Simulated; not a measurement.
# Scan of one atom of the cell for TiAl3 (D022 type, space group I4/mmm)

Relaxed TiAl$_{3}$ (D022 type, space group I4/mmm):

```
CELL_PARAMETERS angstrom
     -1.92294     1.92294     4.30997
      1.92294    -1.92294     4.30997
      1.92294     1.92294    -4.30997
ATOMIC_POSITIONS crystal
  Al 0.50000 0.50000 0.00000
  Al 0.75000 0.25000 0.50000
  Al 0.25000 0.75000 0.50000
  Ti 0.00000 0.00000 0.00000
```

Scan: atom 2 (Al, nearest neighbour Al at 2.719 Å; its periodic images, 3.85 Å or more away, move with it) is displaced along Cartesian [111], direction (0.577, 0.577, 0.577) in Cartesian axes, by s. The other atoms stay.

Method: PBE (plane waves to 420 eV, PAW, scalar-relativistic). k mesh 14×14×14 (Γ-centred), Fermi-Dirac smearing 0.05 eV. The energy includes the smearing's −TS. Stress and pressure are positive under compression. With partly filled bands, energies and forces of such displacements shift with the k mesh and the smearing. F∥ is the force on the atom along that direction. F⊥ is the part of the force across the line. TiAl3 is run without spin polarisation. TiAl3 was relaxed with its symmetry unable to fall. The zero of ΔE is the undisplaced structure.

```tsv
s (Å)	ΔE (eV/cell)	F∥ (eV/Å)	|F⊥| (eV/Å)	P (GPa)
-0.270	0.251	1.936	0.126	1.7
-0.216	0.158	1.504	0.090	1.1
-0.162	0.088	1.102	0.062	0.6
-0.108	0.039	0.722	0.038	0.3
-0.054	0.010	0.357	0.018	0.1
0.000	0.000	0.000	0.000	0.0
0.054	0.010	-0.357	0.018	0.1
0.108	0.039	-0.722	0.038	0.3
0.162	0.088	-1.102	0.062	0.6
0.216	0.158	-1.504	0.090	1.1
0.270	0.251	-1.936	0.126	1.7
```

Summary:

Energy at s = 0.270 Å: 251 meV/cell
Force along the line at s = -0.270 Å: 1.94 eV/Å
Symmetry of the curve: even: the same for both signs
Shape of the curve: a single well with its minimum at or next to zero displacement
Force constant k = d²E/ds² at s = 0 (finite differences): 6.59 eV/Å²
Harmonic estimate at the end of the scan: ½ks² = 240 meV/cell against the computed 251 meV/cell, so the well is close to harmonic there

(A displaced cell: forces are minus the slopes of the energy, force constants its curvatures, and phonons follow from these.)
